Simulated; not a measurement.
Rb2YAgF6 in space group Fm-3m (No. 225; Rb on 8c, Y on 4b, Ag on 4a, F on 24e) under volume change, DFT-r²SCAN with PAW potentials, atoms relaxed at each volume in a fixed cubic cell.

| V (Å³/atom) | E − E(relaxed) (meV/atom) | P (GPa) | gap on the k-mesh (eV) |
|---|---|---|---|
| 17.173 | (withheld) | (withheld) | (withheld) |
| 17.739 | 11.2 | 3.40 | 3.24 |
| 18.305 | (withheld) | (withheld) | (withheld) |
| 18.871 | 0.0 | -0.01 | 3.35 |
| 19.437 | 2.3 | -1.26 | 3.41 |
| 20.003 | 8.6 | -2.28 | 3.47 |
| 20.569 | 18.2 | -3.11 | 3.53 |

Task: What belongs in the gaps?

Result: 
- 17.173, E − E(relaxed) (meV/atom): 27.1
- 17.173, P (GPa): 5.66
- 17.173, gap on the k-mesh (eV): 3.18
- 18.305, E − E(relaxed) (meV/atom): 2.6
- 18.305, P (GPa): 1.53
- 18.305, gap on the k-mesh (eV): 3.30

Task: What does a third-order Birch–Murnaghan fit give for V₀, B₀ and B′?

Result: V₀ = 18.87 Å³/atom, B₀ = 46.0 GPa, B′ = 5.6.

Task: How does the gap respond to pressure near equilibrium?

Result: dE_g/d ln V ≈ 1.9 eV, so dE_g/dP = −(dE_g/d ln V)/B₀ ≈ -42 meV/GPa (for the gap sampled on this mesh).

The first step of the workflow began from a Materials Project structure, measured or hypothetical; the Crystallography Open Database copy checked does not list it. Whether it is the stable phase at ambient conditions was not checked. The r²SCAN relaxation kept the symmetry of its start; whether a distortion lowers the energy is not shown. No spin polarisation was allowed. Scalar-relativistic: spin–orbit coupling is off unless named, which matters more the heavier the elements.

Potentials: the later of the program's two PAW sets.
